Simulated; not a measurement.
**Question.** A sheet of B (α boron sheet, P6/mmm in the vacuum cell, 8 atoms) is relaxed with the unnamed program at the r²SCAN+D4 level (PAW). What in-plane lattice and thickness result?

**Answer.** a = 5.040 Å; 0.00 Å between the outermost nuclei.

Electronic character: metallic. Work function: 4.13 eV. Highest zone-centre frequency: 1130 cm^-1. Dynamical stability at Γ: unstable, down to 69i cm⁻¹.

The layer was typed in or built on a layer type; whether it exists free-standing was not checked. It is flat by the symmetry kept. The r²SCAN+D4 relaxation kept the symmetry of its start. As this level gives no gap, phonon frequencies hold no LO–TO term and depend on the k-mesh and smearing (Fermi–Dirac, 0.1 eV here).

Potentials: the later of the program's two PAW sets.
